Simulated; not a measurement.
hypothetical B (space group Cmce)

```
CELL_PARAMETERS angstrom
      1.46268    -2.65317     0.00000
      1.46268     2.65317     0.00000
      0.00000     0.00000     3.24895
ATOMIC_POSITIONS crystal
  B  0.34382 0.65618 0.58998
  B  0.65618 0.34382 0.41002
  B  0.84382 0.15618 0.91002
  B  0.15618 0.84382 0.08998
```

This relaxed cell (volume V₀) is scaled evenly in all directions, its shape held. The atoms relax within the cell's symmetry.

Level of theory: PBEsol (plane waves to 420 eV, PAW, scalar-relativistic). k mesh 13×13×10 (Γ-centred), Fermi-Dirac smearing 0.05 eV. E stands for the smeared free energy. Compression counts positive. With the shape held, the modulus is that of even scaling; a crystal free to change shape is softer. B was placed on the given prototype; in this space group it isn't among the measured cells at hand, so it is a hypothetical phase, unless it forms under other conditions; the measured ambient cells at hand have space group No. 166. B was relaxed with its symmetry unable to fall. The zero of ΔE is the relaxed starting cell. The last digit holds for this mesh only.

| V (Å³/atom) | ΔE (meV/atom) |
|---|---|
| 5.926 | 21.0 |
| 6.020 | 11.5 |
| 6.115 | withheld |
| 6.210 | 1.2 |
| 6.304 | 0.0 |
| 6.399 | 1.2 |
| 6.493 | 4.6 |
| 6.588 | 10.1 |
| 6.682 | 17.5 |

Task: Fit a third-order Birch-Murnaghan form (E₀, V₀, B₀, B₀′ free) to the given rows and predict ΔE at V = 6.115.

Result: Least squares on the 8 given rows: ΔE = E₀ + (9V₀B₀/16)·y²·[2 + (B₀′ − 4)y], y = (V₀/V)^(2/3) − 1, with V₀ = 6.303 Å³/atom, B₀ = 270.2 GPa (160.2 GPa = 1 eV/Å³; the term in eV is multiplied by 1000), B₀′ = 3.83, E₀ = 0.00 meV/atom; root-mean-square residual 0.02 meV/atom. At 6.115 the fit gives 5.0 meV/atom; the calculation gives 5.0 meV/atom, the same to the digits shown. For the pressure the fit gives 8.7 GPa against the computed 8.7 GPa.

(A scan under strain: stresses follow from slopes of the energy per volume, elastic moduli from its curvatures.)
